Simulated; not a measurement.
Input file for the program:

Input:
```yaml
crystal:
  lattice:
    - [5.1241727783, 0.0, 0.0]
    - [-2.5620863892, 4.4376637994, 0.0]
    - [0.0, 0.0, 8.4564001689]
  atoms:
    - { symbol: Cs, position: [0.3333333333, 0.6666666667, 0.25] }
    - { symbol: Cs, position: [0.6666666667, 0.3333333333, 0.75] }
kpoints:
  mp_grid: { grid: [9, 9, 5] }
basis: { xc_grid: 2 }
hamiltonian:
  xc: lda
  pseudopotentials: { paw: { folder: ./paw }, kind: paw }
scf:
  occupations: { method: gaussian, width: 0.1 }
relax:
  f_tol: 0.01
  max_steps: 60
  cell: { stress_tol: 0.004 }
output: { eigenvalues: true }
```

Output (shortened):

```
Pseudopotential: Cs, paw, valence charge 9
Functional definition: SPW92
Crystal: 2 atoms, lattice volume = 192.293 Å³
Basis set: ecut = 420 eV, 3803 PW (Γ), exchange–correlation on 72×72×120 points (8 copies of the dense FFT grid, shifted against one another)
Bands: 13, of which v1, the nominal top of the filled ones, is band 9 counted from 1 (8 counted from 0)
Symmetry: 24 space group operations
Space group: P63/mmc (ITA 194), of the structure as read, at distance tolerance 5.8e-5 Å
k-points: 36 of 405
SCF iter   1: F=—  HF=-11009.994581 eV  |F-HF|=—  |Δ(HF+E_count)|=         —  Δρ=7.29e-3  dr2=6.40e-2  ethr=3.10e-3  ⟨swp⟩=6.3  Hψ=3006  notcnv=0
preconditioner: auto → Kerker (q_TF=auto, 1.838 Å⁻¹)
SCF iter   2: F=—  HF=-11009.976782 eV  |F-HF|=—  |Δ(HF+E_count)|=   1.78e-2  Δρ=4.07e-3  dr2=2.89e-2  ethr=3.56e-4  ⟨swp⟩=1.2  Hψ=771  notcnv=0
SCF iter   3: F=—  HF=-11009.964091 eV  |F-HF|=—  |Δ(HF+E_count)|=   1.27e-2  Δρ=8.41e-4  dr2=1.20e-3  ethr=1.60e-4  ⟨swp⟩=2.9  Hψ=890  notcnv=0
SCF iter   4: F=—  HF=-11009.964302 eV  |F-HF|=—  |Δ(HF+E_count)|=   2.11e-4  Δρ=2.30e-4  dr2=1.57e-4  ethr=6.67e-6  ⟨swp⟩=2.2  Hψ=794  notcnv=0
SCF iter   5: F=—  HF=-11009.964238 eV  |F-HF|=—  |Δ(HF+E_count)|=   6.36e-5  Δρ=5.55e-5  dr2=9.18e-6  ethr=8.73e-7  ⟨swp⟩=3.0  Hψ=954  notcnv=0
SCF iter   6: F=—  HF=-11009.964219 eV  |F-HF|=—  |Δ(HF+E_count)|=   1.93e-5  Δρ=1.44e-5  dr2=1.01e-6  ethr=5.10e-8  ⟨swp⟩=2.3  Hψ=721  notcnv=0
SCF iter   7: F=-11009.964220 eV  HF=-11009.964220 eV  |F-HF|=2.71e-8  |Δ(HF+E_count)|=   6.39e-7  Δρ=3.43e-6  dr2=6.41e-8  ethr=5.56e-10  ⟨swp⟩=4.7  Hψ=2685  notcnv=0
SCF 1 converged in 7 iterations: F = -11009.964220 eV  dr2 = 6.41e-8
relax step   1: F+E_penalty+E_count = -11009.96421970 eV  Δ(F+E_penalty+E_count) = +0.000e0 eV  max|allowed force component| = 4.337e-18 eV/Å  Δτ_max = 0.0000 Å  P = +0.003 GPa  Ω = 192.293 Å³  (7 SCF iters, dr2 threshold 1.00e-7 eV, accepted)
Crystal: 2 atoms, lattice volume = 192.313 Å³
Basis set: ecut = 420 eV, 3791 PW (Γ), exchange–correlation on 72×72×120 points (8 copies of the dense FFT grid, shifted against one another)
iter 1 solved again at ethr=1.72e-9 eV; its pass at ethr=3.10e-3 eV (dr2=3.10e-7 eV) is discarded
SCF iter   1: F=—  HF=-11009.964223 eV  |F-HF|=—  |Δ(HF+E_count)|=         —  Δρ=3.40e-6  dr2=5.89e-8  ethr=1.72e-9  ⟨swp⟩=2.7  Hψ=3766  notcnv=0
preconditioner: auto → Kerker (q_TF=auto, 1.838 Å⁻¹)
SCF iter   2: F=—  HF=-11009.964223 eV  |F-HF|=—  |Δ(HF+E_count)|=   1.55e-8  Δρ=2.51e-6  dr2=3.69e-8  ethr=3.27e-10  ⟨swp⟩=1.4  Hψ=523  notcnv=0
SCF iter   3: F=—  HF=-11009.964223 eV  |F-HF|=—  |Δ(HF+E_count)|=   1.52e-8  Δρ=6.38e-7  dr2=1.18e-9  ethr=2.05e-10  ⟨swp⟩=1.8  Hψ=521  notcnv=0
SCF iter   4: F=-11009.964223 eV  HF=-11009.964223 eV  |F-HF|=6.37e-11  |Δ(HF+E_count)|=   1.22e-9  Δρ=1.68e-7  dr2=1.03e-10  ethr=1.00e-12  ⟨swp⟩=4.6  Hψ=1691  notcnv=0
SCF 2 converged in 4 iterations: F = -11009.964223 eV  dr2 = 1.03e-10
relax step   2: F+E_penalty+E_count = -11009.96422342 eV  Δ(F+E_penalty+E_count) = -3.712e-6 eV  max|allowed force component| = 2.313e-18 eV/Å  Δτ_max = 0.0000 Å  P = +0.003 GPa  Ω = 192.313 Å³  energy of the carried Pulay correction = -1.433e-8 eV  (4 SCF …
Crystal: 2 atoms, lattice volume = 192.547 Å³
iter 1 solved again at ethr=2.46e-7 eV; its pass at ethr=3.10e-3 eV (dr2=4.42e-5 eV) is discarded
SCF iter   1: F=—  HF=-11009.964271 eV  |F-HF|=—  |Δ(HF+E_count)|=         —  Δρ=1.14e-5  dr2=3.46e-7  ethr=2.46e-7  ⟨swp⟩=3.2  Hψ=3887  notcnv=0
preconditioner: auto → Kerker (q_TF=auto, 1.838 Å⁻¹)
SCF iter   2: F=—  HF=-11009.964247 eV  |F-HF|=—  |Δ(HF+E_count)|=   2.46e-5  Δρ=6.98e-6  dr2=1.86e-7  ethr=1.92e-9  ⟨swp⟩=1.2  Hψ=486  notcnv=0
SCF iter   3: F=—  HF=-11009.964247 eV  |F-HF|=—  |Δ(HF+E_count)|=   6.59e-9  Δρ=1.93e-6  dr2=1.05e-8  ethr=1.03e-9  ⟨swp⟩=2.0  Hψ=722  notcnv=0
SCF iter   4: F=—  HF=-11009.964247 eV  |F-HF|=—  |Δ(HF+E_count)|=   3.56e-9  Δρ=5.05e-7  dr2=7.03e-10  ethr=5.86e-11  ⟨swp⟩=2.1  Hψ=773  notcnv=0
SCF iter   5: F=-11009.964247 eV  HF=-11009.964247 eV  |F-HF|=1.27e-11  |Δ(HF+E_count)|=  1.07e-10  Δρ=1.30e-7  dr2=9.97e-11  ethr=1.00e-12  ⟨swp⟩=4.2  Hψ=1576  notcnv=0
SCF 3 converged in 5 iterations: F = -11009.964247 eV  dr2 = 9.97e-11
relax step   3: F+E_penalty+E_count = -11009.96424663 eV  Δ(F+E_penalty+E_count) = -2.321e-5 eV  max|allowed force component| = 3.469e-18 eV/Å  Δτ_max = 0.0000 Å  P = -0.001 GPa  Ω = 192.547 Å³  energy of the carried Pulay correction = -1.822e-7 eV  (5 SCF …
Crystal: 2 atoms, lattice volume = 192.547 Å³
iter 1 solved again at ethr=3.48e-8 eV; its pass at ethr=3.10e-3 eV (dr2=6.27e-6 eV) is discarded
SCF iter   1: F=—  HF=-11009.964272 eV  |F-HF|=—  |Δ(HF+E_count)|=         —  Δρ=8.31e-7  dr2=1.02e-10  ethr=3.48e-8  ⟨swp⟩=4.6  Hψ=4962  notcnv=0
preconditioner: auto → Kerker (q_TF=auto, 1.838 Å⁻¹)
SCF iter   2: F=—  HF=-11009.964247 eV  |F-HF|=—  |Δ(HF+E_count)|=   2.51e-5  Δρ=4.28e-7  dr2=7.94e-11  ethr=5.66e-13 (applied; sched 1.00e-12)  ⟨swp⟩=3.6  Hψ=1125  notcnv=0
SCF iter   3: F=—  HF=-11009.964247 eV  |F-HF|=—  |Δ(HF+E_count)|=  9.84e-10  Δρ=1.30e-7  dr2=3.27e-11  ethr=4.41e-13 (applied; sched 1.00e-12)  ⟨swp⟩=1.0  Hψ=468  notcnv=0
SCF iter   4: F=—  HF=-11009.964247 eV  |F-HF|=—  |Δ(HF+E_count)|=  8.37e-11  Δρ=3.84e-8  dr2=4.37e-12  ethr=1.82e-13 (applied; sched 1.00e-12)  ⟨swp⟩=1.0  Hψ=468  notcnv=0
SCF iter   5: F=—  HF=-11009.964247 eV  |F-HF|=—  |Δ(HF+E_count)|=  3.64e-12  Δρ=1.21e-8  dr2=5.62e-13  ethr=2.43e-14 (applied; sched 1.00e-12)  ⟨swp⟩=1.0  Hψ=474  notcnv=0
SCF iter   6: F=—  HF=-11009.964247 eV  |F-HF|=—  |Δ(HF+E_count)|=  3.64e-12  Δρ=6.65e-9  dr2=1.54e-13  ethr=3.12e-15 (applied; sched 1.00e-12)  ⟨swp⟩=1.0  Hψ=468  notcnv=0
SCF iter   7: F=-11009.964247 eV  HF=-11009.964247 eV  |F-HF|=7.28e-12  |Δ(HF+E_count)|=  5.46e-12  Δρ=2.04e-9  dr2=1.41e-14  ethr=1.00e-12  ⟨swp⟩=4.2  Hψ=1618  notcnv=0
SCF 4 converged in 7 iterations: F = -11009.964247 eV  dr2 = 1.41e-14
relax step   4: F+E_penalty+E_count = -11009.96424679 eV  Δ(F+E_penalty+E_count) = -1.582e-7 eV  max|allowed force component| = 2.891e-18 eV/Å  Δτ_max = 0.0000 Å  P = -0.001 GPa  Ω = 192.547 Å³  stress off target by 1.48e-3 GPa  SCF on the basis re-selected …
basis re-selected at this cell: Δ(F+E_penalty+E_count) = -1.582e-7 eV, ΔP =  0.000 GPa vs the last step
the relaxation is at rest under the 24 symmetry operations that the run kept from its start: a minimum is not shown …
SCF converged after 7 iterations
Stability not checked: this state was not tested for a lower state beside it, because too few of the mixer's solves of this state at the end of the SCF gave a …
Free energy (F): -11009.964247 eV
Harris-Foulkes:  -11009.964247 eV  (|F-HF|=7.28e-12)
Internal energy: -11009.954679 eV  (E = F + TS)
E sigma→0 (E₀):  -11009.959463 eV
Entropy (-TS):   -0.009568 eV (-4.784 meV/atom)
Fermi energy:    2.827272 eV
--- Per-component energies (eV) ---
  E_band       = -171.933947
  E_kinetic    = 286.313378
  E_local      = -713.836367  (includes V_loc(G=0)·N_el)
  E_nonlocal   = 50.271793
  E_hartree    = 248.437934
  E_xc         = -353.687040
  E_vxc        = -272.381179  (∫ρ·V_xc dr)
  E_paw        = -9792.993468  (= ΣΔE_a)
  E_vpaw       = -19.177432  (= ΣTr[D̂ρ^β])
  E_aug_tail   = -0.000008  (compensation charges beyond the density's cutoff)
  E_ewald      = -735.002021
  E_core_change = 0.541119  (= ΣΔE_core)
  E_smearing   = -0.009568  (= −TS)
  E_closure    = 0.000000  (closes the sum)
  Σ components = -11009.964247   (vs F -11009.964247, Δ=0.00e0)
  [band-id]    e_kinetic+e_local+e_nonlocal+2·e_hartree+e_vxc+e_vpaw+e_augmentation_tail = -171.933947   (vs E_band -171.933947, Δ=1.34e-7)
--- Forces (eV/Å), atoms counted from 1 ---
  atom   1  Cs     0.00000000     0.00000000     0.00000000
  atom   2  Cs     0.00000000     0.00000000     0.00000000
  max |Σ_I F_I| component: 0.00e0 eV/Å
--- Stress (GPa, compression-positive) ---
       -0.000793       0.000000       0.000000
        0.000000      -0.000793       0.000000
        0.000000       0.000000      -0.001481
  P = ⅓ Tr σ = -0.0010 GPa (-0.010 kbar)
--- Band table (eV; the first three rows and the last of 36) ---
  k-point 0: bands = ["-20.9761", "-20.9624", "-7.8527", "-7.6342", "-7.6342", "-7.6041", "-7.6020", "-7.6020", "0.9521", "2.6810", "3.8396", "5.2543", "5.2706"]
  k-point 1: bands = ["-20.9748", "-20.9637", "-7.8302", "-7.6311", "-7.6311", "-7.6292", "-7.6051", "-7.6051", "1.0779", "2.4404", "3.9697", "5.0828", "5.2387"]
  k-point 2: bands = ["-20.9714", "-20.9671", "-7.7701", "-7.6934", "-7.6231", "-7.6231", "-7.6132", "-7.6132", "1.4309", "1.9344", "4.2793", "4.6892", "5.2399"]
  k-point 35: bands = ["-20.9583", "-20.9583", "-7.7991", "-7.7991", "-7.7660", "-7.7433", "-7.6527", "-7.6527", "3.6377", "3.6433", "3.6433", "3.6748", "4.1241"]
--- Relaxed structure (3 steps of the walk, 3 accepted, 1 SCFs on fresh bases) ---
  F+E_penalty+E_count = -11009.96424679 eV   max|allowed force component| = 2.891e-18 eV/Å   (the final SCF, on the basis selected at the relaxed cell)
  cell:  # Å, volume = 192.5475 Å³
    - [5.133037568684005, 2.891752555636632e-11, 0.0]
    - [-2.566518784367046, 4.4453409330458, 0.0]
    - [0.0, 0.0, 8.438364868558335]
  atoms:
    - { symbol: Cs, position: [0.33333333333333337, 0.6666666666666667, 0.25] }
    - { symbol: Cs, position: [0.6666666666666667, 0.3333333333333333, 0.7500000000000001] }
```

Cost: about 20 core-seconds (a rough figure) on shared cores.

Space group P6_3/mmc (hcp (Mg type)). The first step of the workflow began from a Materials Project structure, measured or hypothetical; the Crystallography Open Database copy checked does not list it. It is not the phase usual at ambient conditions (space group No. 229). The cell was relaxed with LDA under the symmetry of its start; whether a distortion lowers the energy is not shown. Scalar-relativistic: spin–orbit coupling is off unless named, which matters more the heavier the elements.

Potentials: the earlier of the program's two PAW sets. The files were generated under PBE; for other functionals the program regenerates the frozen cores, and for LDA and PBEsol the local potential too.

The program is a plane-wave DFT code.
